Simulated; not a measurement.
Input:

Input:
```yaml
crystal:
  lattice:
    - [2.1168832571, -8.7802377827, 0.0]
    - [2.1168832571, 8.7802377827, 0.0]
    - [0.0, 0.0, 4.248193706]
  atoms:
    - { symbol: La, position: [0.1413116182, 0.8586883818, 0.0] }
    - { symbol: La, position: [0.8586883818, 0.1413116182, 0.0] }
    - { symbol: Ga, position: [0.5, 0.5, 0.0] }
    - { symbol: Ga, position: [0.0, 0.0, 0.5] }
    - { symbol: Ga, position: [0.2906756048, 0.7093243952, 0.5] }
    - { symbol: Ga, position: [0.7093243952, 0.2906756048, 0.5] }
    - { symbol: Ni, position: [0.4288833757, 0.5711166243, 0.5] }
    - { symbol: Ni, position: [0.5711166243, 0.4288833757, 0.5] }
kpoints:
  mp_grid: { grid: [10, 10, 10] }
  band_path:
    path:
      - [[0.0, 0.0, 0.0], [-0.5, 0.5, 0.0], [-0.2645318622, 0.7354681378, 0.0]]  # Γ-Y-C_0
      - [[0.2645318622, 0.2645318622, 0.0], [0.0, 0.0, 0.0], [0.0, 0.0, 0.5], [0.2645318622, 0.2645318622, 0.5]]  # Σ_0-Γ-Z-A_0
      - [[-0.2645318622, 0.7354681378, 0.5], [-0.5, 0.5, 0.5], [-0.5, 0.5, 0.0]]  # E_0-T-Y
      - [[0.0, 0.0, 0.0], [0.0, 0.5, 0.0], [0.0, 0.5, 0.5], [0.0, 0.0, 0.5], [-0.5, 0.5, 0.5]]  # Γ-S-R-Z-T
    npoints: 10
hamiltonian:
  xc: r2scan
  pseudopotentials: { kind: paw }
scf:
  n_extra_bands: 16
  convergence: { dr2_threshold: 0.0000000001 }
  occupations: { method: gaussian, width: 0.1 }
checkpoint: { write: metal.run }
output:
  forces: true
  stress: true
  eigenvalues: true
  cutoff_correction: 700 eV
  dos:
    e_range: [-15.0, 12.0]
    de: 0.05
    nscf_kmesh: { grid: [15, 15, 15] }
    projected: { site_lists: { cell: [Ga, La, Ni] } }
```

Output (shortened):

```
basis.fft_grid_basis auto: the FFT boxes are laid along the combinations [[1, 1, 0], [0, 1, 0], [0, 0, 1]] of the cell's own vectors, 4.234, 9.032 and 4.248 Å …
La: projections on atomic orbitals take those of the free atom [Kr 4d10] 4f0 5s2 5p6 5d1 6s2, of charge +0.00 (hamiltonian.pseudopotentials.projection_atoms) …
Pseudopotential: La, paw, valence charge 11
Pseudopotential: Ga, paw, valence charge 13
Pseudopotential: Ni, paw, valence charge 18
Functional definition: r2SCAN
Crystal: 8 atoms, lattice volume = 157.920 Å³
Basis set: ecut = 500 eV, 4013 PW (Γ), FFT grids on a1+a2, a2, a3, exchange–correlation on 128×288×128 points (64 copies of the dense FFT grid, shifted against one another)
Bands: 71, of which v1, the nominal top of the filled ones, is band 55 counted from 1 (54 counted from 0)
Symmetry: 8 space group operations
Space group: Cmmm (ITA 65), of the structure as read, at distance tolerance 5.4e-5 Å
k-points: 186 of 1000
SCF iter   1: F=—  HF=-39386.330905 eV  |F-HF|=—  |Δ(HF+E_count)|=         —  Δρ=3.10e-2  dr2=1.95e0  dr2_τ=1.17e-1  ethr=1.77e-3  ⟨swp⟩=5.8  Hψ=48098  notcnv=0  defer=11
preconditioner: auto → Kerker (q_TF=auto, 2.569 Å⁻¹)
SCF iter   2: F=—  HF=-39386.726772 eV  |F-HF|=—  |Δ(HF+E_count)|=   3.96e-1  Δρ=6.00e-2  dr2=4.25e0  dr2_τ=2.07e-2  ethr=1.77e-3  ⟨swp⟩=3.0  Hψ=20228  notcnv=0  defer=1842  recentre
SCF iter   3: F=—  HF=-39386.449927 eV  |F-HF|=—  |Δ(HF+E_count)|=   2.77e-1  Δρ=1.52e-2  dr2=5.66e-1  dr2_τ=1.13e-3  ethr=1.77e-3  ⟨swp⟩=3.0  Hψ=16004  notcnv=0  defer=1842
SCF iter   4: F=—  HF=-39386.397550 eV  |F-HF|=—  |Δ(HF+E_count)|=   5.24e-2  Δρ=4.24e-3  dr2=3.03e-2  dr2_τ=3.07e-4  ethr=5.14e-4  ⟨swp⟩=2.7  Hψ=16568  notcnv=0  defer=1843
SCF iter   5: F=—  HF=-39386.393846 eV  |F-HF|=—  |Δ(HF+E_count)|=   3.70e-3  Δρ=1.96e-3  dr2=7.75e-3  dr2_τ=5.42e-5  ethr=2.75e-5  ⟨swp⟩=2.6  Hψ=22206  notcnv=0  defer=1843
SCF iter   6: F=—  HF=-39386.393565 eV  |F-HF|=—  |Δ(HF+E_count)|=   2.82e-4  Δρ=1.88e-3  dr2=4.24e-3  dr2_τ=1.96e-5  ethr=7.05e-6  ⟨swp⟩=2.0  Hψ=18702  notcnv=0  defer=1843
SCF iter   7: F=—  HF=-39386.393205 eV  |F-HF|=—  |Δ(HF+E_count)|=   3.60e-4  Δρ=8.62e-4  dr2=1.05e-3  dr2_τ=3.05e-6  ethr=3.86e-6  ⟨swp⟩=2.8  Hψ=20053  notcnv=0  defer=1843
SCF iter   8: F=—  HF=-39386.393188 eV  |F-HF|=—  |Δ(HF+E_count)|=   1.68e-5  Δρ=3.05e-4  dr2=1.38e-4  dr2_τ=3.98e-7  ethr=9.57e-7  ⟨swp⟩=1.0  Hψ=11366  notcnv=0  defer=1843
SCF iter  16: F=-39386.393283 eV  HF=-39386.393283 eV  |F-HF|=0.00e0  |Δ(HF+E_count)|=  5.82e-11  Δρ=9.30e-8  dr2=1.65e-11  dr2_τ=1.19e-13  ethr=1.00e-12  ⟨swp⟩=10.1  Hψ=71387  notcnv=0
SCF 1 converged in 16 iterations: F = -39386.393283 eV  dr2 = 1.65e-11
NSCF: frozen V_eff on 114 k-points
NSCF: frozen V_eff on 512 k-points
SCF converged after 16 iterations
Free energy (F): -39386.393283 eV
Harris-Foulkes:  -39386.393283 eV  (|F-HF|=0.00e0)
Internal energy: -39386.365639 eV  (E = F + TS)
E sigma→0 (E₀):  -39386.379461 eV
Entropy (-TS):   -0.027645 eV (-3.456 meV/atom)
Estimated correction to a cutoff of 700 eV: -0.011658 eV
Fermi energy:    12.089423 eV
--- Per-component energies (eV) ---
  E_band       = -922.662474
  E_kinetic    = 1414.809442
  E_local      = -19463.796528  (includes V_loc(G=0)·N_el)
  E_nonlocal   = 3167.686124
  E_hartree    = 8821.894421
  E_xc         = -675.015860
  E_vxc        = -798.903310  (∫ρ·V_xc dr)
  E_paw        = -22170.988673  (= ΣΔE_a)
  E_vpaw       = -2933.558781  (= ΣTr[D̂ρ^β])
  E_aug_tail   = 0.000324  (compensation charges beyond the density's cutoff)
  E_vtau       = 47.311256  (kinetic-family band-sum trace: ∫τ·v_τ [+ j·A + Jᵃ·Aᵃ] dr)
  E_ewald      = -10477.879497
  E_core_change = -3.075392  (= ΣΔE_core)
  E_smearing   = -0.027645  (= −TS)
  E_closure    = 0.000000  (closes the sum)
  Σ components = -39386.393283   (vs F -39386.393283, Δ=0.00e0)
  [band-id]    e_kinetic+e_local+e_nonlocal+2·e_hartree+e_vxc+e_vpaw+e_augmentation_tail+e_vtau = -922.662630   (vs E_band -922.662474, Δ=-1.55e-4)
--- Forces (eV/Å), atoms counted from 1 ---
  atom   1  La     0.00000000     0.00170013     0.00000000
  atom   2  La     0.00000000    -0.00170013     0.00000000
  atom   3  Ga     0.00000000     0.00000000     0.00000000
  atom   4  Ga     0.00000000     0.00000000     0.00000000
  atom   5  Ga     0.00000000     0.00115805     0.00000000
  atom   6  Ga     0.00000000    -0.00115805     0.00000000
  atom   7  Ni     0.00000000    -0.00632933     0.00000000
  atom   8  Ni     0.00000000     0.00632933     0.00000000
  max |Σ_I F_I| component: 0.0 eV/Å
--- Stress (GPa, compression-positive) ---
        0.004200       0.000000       0.000000
        0.000000      -0.014928       0.000000
        0.000000       0.000000       0.002454
  P = ⅓ Tr σ = -0.0028 GPa (-0.028 kbar)
--- Band table (eV; the first three rows and the last of 186) ---
  k-point 0: bands = ["-94.6349", "-94.6291", "-53.5833", "-53.5691", "-53.5633", "-53.5505", "-53.5446", "-53.5235", "-21.4250", "-21.4107", "-5.0226", "-4.7415", "-4.6565", "-4.6519", "-4.6459", "-4.6030", "-3.0498", "-3.0201", "-2.9324", "-2.9035", …
  k-point 1: bands = ["-94.6349", "-94.6291", "-53.5833", "-53.5691", "-53.5633", "-53.5505", "-53.5446", "-53.5235", "-21.4232", "-21.4091", "-5.0132", "-4.7393", "-4.6918", "-4.6855", "-4.6450", "-4.6007", "-3.0416", "-3.0137", "-2.9270", "-2.9020", …
  k-point 2: bands = ["-94.6349", "-94.6291", "-53.5833", "-53.5691", "-53.5633", "-53.5505", "-53.5446", "-53.5235", "-21.4187", "-21.4049", "-4.9887", "-4.7934", "-4.7614", "-4.7326", "-4.6424", "-4.5949", "-3.0177", "-2.9957", "-2.9122", "-2.8975", …
  k-point 185: bands = ["-94.6349", "-94.6291", "-53.5833", "-53.5692", "-53.5633", "-53.5505", "-53.5446", "-53.5235", "-21.4054", "-21.3952", "-5.0198", "-4.9747", "-4.8770", "-4.7643", "-4.6263", "-4.5898", "-2.9077", "-2.9054", "-2.8783", "-2.8736", …
```

Cost: around 12 core-minutes (rough) on shared cores.

The workflow started from a Materials Project entry (that database holds measured and hypothetical structures alike); the Crystallography Open Database copy checked does not list it. Whether it is the stable phase at ambient conditions was not checked. The cell was relaxed with r²SCAN under the symmetry of its start; its stability against distortions is not shown here. No spin polarisation was allowed. Spin–orbit coupling is left out wherever it is not named.

Potentials: the later of the program's two PAW sets.

The program is a plane-wave DFT code.
